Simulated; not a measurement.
Here is the system:

CoPtO2:
```
CoPtO2
1.0
    1.42688     0.82381     5.96748
   -1.42688     0.82381     5.96748
    0.00000    -1.64762     5.96748
Co Pt O
1 1 2
Cartesian
  0.00000   0.00000   8.95122
  0.00000   0.00000   0.00000
  0.00000   0.00000  15.89139
  0.00000   0.00000   2.01104
```

This is the PBE-relaxed structure.

### Question
All from PBE in a plane-wave PAW code, unless another level is named. Give the electronic character.

### Answer
metallic (no gap).

### Question
Next, the density of states at the Fermi level?

### Answer
0.13 states/eV per atom (mean over ±0.08 eV).

### Question
Next, the formation energy from the elements (no fitted shifts)?

### Answer
-79 kJ/mol of atoms.

Space group R-3m. The cell was relaxed with PBE under the symmetry of its start. The run is not spin-polarised. No Hubbard U is applied. Without spin polarisation and U, an open-shell compound can come out a false metal. The references are the lowest solids computed at this level, not always the standard phases (solids in place of the gases). Spin–orbit coupling is left out wherever it is not named.

Potentials: the earlier of the program's two PAW sets.
